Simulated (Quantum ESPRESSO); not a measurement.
Field gradients of CsGeCl₃ from the PAW reconstruction of the field gradient on a scalar-relativistic PBE ground state (a modified build of Quantum ESPRESSO, JTH datasets), 25 Ha, k-mesh 4×4×4 through Γ:

```yaml
crystal:
  lattice:
    - [3.84681, 2.22096, 3.17830]
    - [-3.84681, 2.22096, 3.17830]
    - [0.00000, -4.44192, 3.17830]
  atoms:
    - { symbol: Cs, position: [0.99840, 0.99840, 0.99840] }
    - { symbol: Ge, position: [0.51553, 0.51553, 0.51553] }
    - { symbol: Cl, position: [0.49671, 0.49671, 0.94864] }
    - { symbol: Cl, position: [0.94864, 0.49671, 0.49671] }
    - { symbol: Cl, position: [0.49671, 0.94864, 0.49671] }
```
The cell comes from the Materials Project (a computed structure). It is CsGeCl3 in R3m; whether this form has been observed was not checked. Stability against distortions was not tested. Forces on the atoms reach 0.36 eV/Å at this level.

Vzz is the sum of three terms, each taken along its main axis: the smooth valence density, the ions (nucleus and frozen core) with the augmentation charges of all other spheres, and the all-electron minus smooth density in the atom's own sphere. The split hangs on the datasets.  Cores are frozen. Against all-electron runs on small test molecules, this scheme's |Vzz| missed by −3 to −9 % on Cl. Cs, Ge had no test against all-electron runs. Spin–orbit coupling is left out, a limit on Cs.

```tsv
site	smooth valence density	ions and other spheres	own sphere	Vzz (a.u.)
Cs (atom 1)	0.003	-0.003	…	…
Ge (atom 2)	0.007	-0.025	…	…
Cl (atoms 3, 4, 5)	-0.074	0.179	…	…
```

Complete the blanks.


- Cs (atom 1), own sphere: 0.033
- Cs (atom 1), Vzz (a.u.): 0.033
- Ge (atom 2), own sphere: -0.577
- Ge (atom 2), Vzz (a.u.): -0.595
- Cl (atoms 3, 4, 5), own sphere: 1.197
- Cl (atoms 3, 4, 5), Vzz (a.u.): 1.303
